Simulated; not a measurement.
Y2NTe2:
```
CELL_PARAMETERS angstrom
      3.65470     0.00000     0.00000
     -1.82735     3.16506     0.00000
      0.00000     0.00000    41.00000
ATOMIC_POSITIONS crystal
  Te 0.33333 0.66667 0.41267
  Y  0.66667 0.33333 0.46749
  N  0.00000 0.00000 0.50000
  Y  0.33333 0.66667 0.53251
  Te 0.66667 0.33333 0.58733
```
Free-standing layer in the xy plane with vacuum along z and no interaction between images.

Relaxed with PBE. Special points in fractions of this cell's reciprocal vectors: Γ (0.000, 0.000, 0.000); M (0.500, 0.000, 0.000); K (0.333, 0.333, 0.000).

Task: List the band energies nearest the Fermi level at these points for PBE with spin–orbit coupling in a plane-wave PAW code.

Result: In eV from the Fermi level; about four levels below and three above (degenerate sets whole), none deeper than 8.9 eV; points with the same levels are listed once.

```
k                    below                          above
-  -----------------------  -----------------------------
Γ  -3.10 -3.10 -2.16 -2.16            0.57 0.57 1.01 1.01
M  -0.25 -0.25 -0.12 -0.12            2.33 2.33 3.49 3.49
K  -1.79 -1.79 -1.76 -1.76  1.89 1.89 1.99 1.99 1.99 1.99
```

Space group P-3m1 (M2XT2 MXene (fcc sites)-type). The layer was typed in or built on a layer type; whether it exists free-standing was not checked. The cell was relaxed with PBE under the symmetry of its start; its stability against distortions is not shown here. The workflow began spin-polarised and lost its moments.

Potentials: the later of the program's two PAW sets.
